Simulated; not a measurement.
SnSe (rock salt, Fm-3m) under volume change, PBE (plane waves, PAW), scaled uniformly.

```
V (Å³/atom)  E − E(relaxed) (meV/atom)  P (GPa)
-----------  -------------------------  -------
25.273                            42.8     5.79
26.107                               ?        ?
26.940                             4.8     1.74
27.773                             0.0     0.14
28.606                               ?        ?
29.439                            12.4    -2.39
30.273                            27.4    -3.38
```

Q: Complete the blanks.

A: 
- 26.107, E − E(relaxed) (meV/atom): 18.5
- 26.107, P (GPa): 3.60
- 28.606, E − E(relaxed) (meV/atom): 2.9
- 28.606, P (GPa): -1.22

Q: What does a third-order Birch–Murnaghan fit give for V₀, B₀ and B′?

A: V₀ = 27.85 Å³/atom, B₀ = 48.4 GPa, B′ = 4.2.

The first step of the workflow began from a Materials Project structure, measured or hypothetical; the Crystallography Open Database files this formula in space group No. 225, but the cells were not matched. It is not the phase usual at ambient conditions (space group No. 62). The PBE relaxation kept the symmetry of its start; phonons on a q-mesh show weakly imaginary modes. Scalar-relativistic: spin–orbit coupling is off unless named, which matters more the heavier the elements.

Potentials: the later of the program's two PAW sets.
